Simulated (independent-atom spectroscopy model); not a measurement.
# Sr₄Al₆WO₁₆: microprobe k-ratios

Material: Sr₄Al₆WO₁₆, density 3.674 g/cm³ (from a DFT-relaxed cell). Simulated microprobe data: single-scattering Monte Carlo (8000 tracks, Dirac elastic cross sections, Joy-Luo stopping), k-ratios against notional pure-element standards, absorption on the way out, no fluorescence or Coster-Kronig feeding. H to Be give no line. Absorption of lines under 1 keV comes from tables that are poor there, so their k-ratios are uncertain by tens of per cent; lines near an edge of the matrix are ill-defined too.

Beam 15 keV at normal incidence, take-off angle 52.5°.

| line | mass share (%) | k-ratio | k / mass fraction | escaping fraction | mean depth (nm) |
| --- | --- | --- | --- | --- | --- |
| Sr Lα | 36.8 | 0.304 | 0.83 | 0.77 | 480 |
| Al Kα | 17.0 | 0.152 | 0.89 | 0.75 | 490 |
| W Mα | 19.3 | 0.149 | 0.77 | 0.76 | 480 |
| O Kα | 26.9 | 0.116 | 0.43 | 0.26 | 520 |

Run: 0.64 s of CPU time on 1 thread of Intel(R) Xeon(R) Processor @ 2.60GHz (shared host), peak memory 0.87 GiB. The time includes the standards where they had not yet been cached.
